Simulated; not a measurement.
Input for the program (plane-wave DFT, PAW):

```yaml
crystal:
  lattice:
    - [4.5690564466, 0.0539507475, -0.0273078558]
    - [0.118955241, 4.5422562776, 0.030564483]
    - [1.4530085384, 1.4537213935, 6.411076174]
  atoms:
    - { symbol: Rb, position: [0.8313056358, 0.7784553828, 0.28423131] }
    - { symbol: Rb, position: [0.1686943642, 0.2215446172, 0.71576869] }
    - { symbol: Ge, position: [0.5, 0.5, 0.0] }
    - { symbol: "N", position: [0.3306230848, 0.3424337034, 0.2164881349] }
    - { symbol: "N", position: [0.6693769152, 0.6575662966, 0.7835118651] }
basis:
  ecutwfc: 420
kpoints:
  mp_grid: { grid: [6, 6, 4] }
hamiltonian:
  xc: pbesol
scf:
  occupations: { method: gaussian, width: 0.02 }
output:
  forces: true
  stress: true
  eigenvalues: true
```

It can be run as
```bash
dft run input.yaml --threads 1 --pin off --backend cpu --events-out ev --progress --plain --runs-dir out  # memory cap (--max-ram) not shown
```

Computed with an electronic-structure code, DFT PBEsol, scalar-relativistic, plane waves, PAW.

From the run's log, abridged (final results; tables in files aren't shown):

```
SCF 1 converged in 7 iterations: F = -11441.828477 eV  dr2 = 7.62e-8
SCF converged after 7 iterations
Free energy (F): -11441.828477 eV
Harris-Foulkes:  -11441.828477 eV  (|F-HF|=1.66e-7)
Internal energy: -11441.828477 eV  (E = F + TS)
E sigma→0 (E₀):  -11441.828477 eV
Fermi energy:    4.627746 eV
--- Per-component energies (eV) ---
  E_band       = -376.758259
  E_kinetic    = 759.276962
  E_local      = -5002.247548  (includes V_loc(G=0)·N_el)
  E_nonlocal   = 867.365863
  E_hartree    = 1958.065738
  E_xc         = -453.908679
  E_vxc        = -490.668501  (∫ρ·V_xc dr)
  E_paw        = -7361.958858  (= ΣΔE_a)
  E_vpaw       = -426.614264  (= ΣTr[D̂ρ^β])
  E_aug_tail   = 0.000435  (compensation charges beyond the density's cutoff)
  E_ewald      = -2209.643866
  E_core_change = 1.221475  (= ΣΔE_core)
  E_smearing   =  0.000000  (= −TS)
--- Forces (eV/Å), atoms counted from 1 ---
  atom   1  Rb     0.16369962     0.38347811     0.49156912
  atom   2  Rb    -0.16369962    -0.38347811    -0.49156912
  atom   3  Ge     0.00000000     0.00000000     0.00000000
  atom   4  N     -3.17539912    -2.73318857     9.26486673
  atom   5  N      3.17539912     2.73318857    -9.26486673
--- Stress (GPa, compression-positive) ---
        2.599607       3.574046      -9.559790
        3.574046       1.124758      -8.363884
       -9.559791      -8.363884      29.450328
  P = ⅓ Tr σ = 11.0582 GPa (110.582 kbar)
--- Band table (eV; the first three rows and the last of 76) ---
  k-point 0: bands = ["-22.3380", "-22.2860", "-20.4711", "-19.4522", "-19.4419", "-19.4387", "-19.4363", "-10.0104", "-9.2297", "-6.7792", "-6.4296", "-6.4200", "-6.3543", "-6.2815", "-6.2402", "0.0074", "1.8231", "1.8452", "2.2509", "3.7218", "3.8608", "5.3947", "7.9625", "8.5456", "8.6777"]
  k-point 1: bands = ["-22.3308", "-22.2932", "-20.4712", "-19.4522", "-19.4419", "-19.4387", "-19.4363", "-10.0280", "-9.2238", "-6.6924", "-6.4833", "-6.3786", "-6.3474", "-6.3078", "-6.2618", "-0.0411", "1.7634", "1.8585", "2.1882", "3.6906", "3.8448", "5.9037", "7.9009", "8.2798", "8.5706"]
  k-point 2: bands = ["-22.3172", "-22.3068", "-20.4712", "-19.4522", "-19.4419", "-19.4387", "-19.4363", "-10.0450", "-9.2179", "-6.5740", "-6.4845", "-6.4193", "-6.3840", "-6.3215", "-6.2539", "-0.0983", "1.6853", "1.8735", "2.1840", "3.6538", "3.8285", "6.5664", "7.8413", "8.0001", "8.1817"]
  k-point 75: bands = ["-22.3123", "-22.2870", "-20.4713", "-19.4520", "-19.4418", "-19.4391", "-19.4347", "-9.9493", "-9.2309", "-6.6663", "-6.6623", "-6.4709", "-6.4210", "-6.4145", "-6.3377", "-0.0558", "1.3542", "1.3991", "2.2341", "3.6100", "3.7645", "7.6674", "8.1840", "8.3043", "9.1511"]
```

Self-consistency was reached.

The PBEsol single point behind this (5 atoms in its input) needed 31 s on one thread (processor not recorded). The program was a development build.
